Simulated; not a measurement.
# How far is this InP₂ from the hull?

These are results of DFT PBE, scalar-relativistic, plane waves, PAW, not measurements. All cells share a 420 eV cutoff and Γ-centred k meshes spaced at most about 0.3 Å⁻¹ (about 0.25 or finer for metals, 2π included). No spin polarisation.

The zero of energy is the elements' standard structures at the same level; no fitted shifts are applied. The references include black phosphorus.

These are static total energies at zero pressure. The reference form of P is held partly by dispersion forces, which this level lacks.

The competitors are the elements and 2 reference phases of this chemical system (from databases or known types: InP, InP3), relaxed at the same level; other known phases may be missing.

The candidate was reached from: 3-, 6-connected net, elements by coordination.

```cif
data_structure
_symmetry_space_group_name_H-M 'I4_1/amd:1'
_symmetry_Int_Tables_number 141
_cell_length_a 3.1856
_cell_length_b 3.1856
_cell_length_c 27.8774
_cell_angle_alpha 90.000
_cell_angle_beta 90.000
_cell_angle_gamma 90.000
_cell_volume 282.90
loop_
_atom_site_label
_atom_site_type_symbol
_atom_site_symmetry_multiplicity
_atom_site_Wyckoff_symbol
_atom_site_fract_x
_atom_site_fract_y
_atom_site_fract_z
_atom_site_occupancy
In1 In 4 a 0.00000 0.00000 0.00000 1
P1 P 8 e 0.50000 0.50000 0.34918 1
```

Task: Into what would it decompose?

Result: Its formation energy is 0.198 eV/atom. The lowest competing mixture at this composition is this:

| phase | space group | source | share of atoms | ΔE_f (eV/atom) |
| --- | --- | --- | --- | --- |
| P | - | element | 0.3333 | -0.0005 |
| InP | F-43m (No. 216) | Materials Project | 0.6667 | -0.245 |

The lowest database cell of P (-0.0005) lies slightly below the reference, hence the non-zero entry.

The mixture lies at -0.164 eV/atom, and the candidate lies 0.36 eV/atom above it. The candidate matches no cell in the subsets of the Crystallography Open Database and the Materials Project at hand. The margin is far too high for a likely synthesis. It holds P–P chains (shortest 2.15 Å).
